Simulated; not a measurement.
Relaxed PbS (rock salt):

```xyz
4
Lattice="0.0000 6.0091 6.0091 3.0045 0.0000 3.0045 3.0045 3.0045 0.0000" Properties=species:S:1:pos:R:3 pbc="T T T"
Pb     0.0000     0.0000     0.0000
Pb     3.0045     3.0045     6.0091
S      3.0045     3.0045     3.0045
S      3.0045     6.0091     6.0091
```

A phonon eigenvector at L = (0.5, 0.0, 0.0) is frozen into this cell: atom i moves by Q times the vector below, so Q is the largest atomic displacement, in Å. The cell is held. (q is in reciprocal vectors of the primitive cell; the cell shown is doubled to hold the pattern.)

```json
[
 {"atom": "S3", "x": "0.577", "y": "-0.577", "z": "-0.577"},
 {"atom": "S4", "x": "-0.577", "y": "0.577", "z": "0.577"}
]
```

Atoms not listed stay in place.

These are PBE (plane waves to 420 eV, PAW, scalar-relativistic) values and carry that method's errors. k mesh 5×10×10 (Γ-centred), Fermi-Dirac smearing 0.05 eV. E stands for the smeared free energy. PbS was relaxed with its symmetry unable to fall. Spin-orbit coupling is left out, though Pb is heavy. The relaxation of PbS began in Pnma and ended in this group. The zero of ΔE is the undisplaced structure.

```tsv
Q (Å)	ΔE (meV/cell)
-0.180	193.2
-0.150	134.4
-0.120	86.2
-0.090	48.5
-0.060	withheld
-0.030	5.4
0.000	0.0
0.030	5.4
0.060	withheld
0.090	48.5
0.120	86.2
0.150	134.4
0.180	193.2
```

**Question.** Fit an even polynomial form (powers 2, 4) to the given rows and predict ΔE at Q = 0.060.

**Answer.** Least squares on the 11 given rows: ΔE = (6000)·Q² + (-1151)·Q⁴, in meV/cell with Q in Å; root-mean-square residual 0.02 meV/cell. At 0.060 the fit gives 21.6 meV/cell; the calculation gives 21.6 meV/cell, the same to the digits shown. The quadratic term alone would give 21.6 meV/cell.

(For displaced atoms, the force is minus the slope of the energy, and its curvature is a force constant, which sets phonon frequencies.)
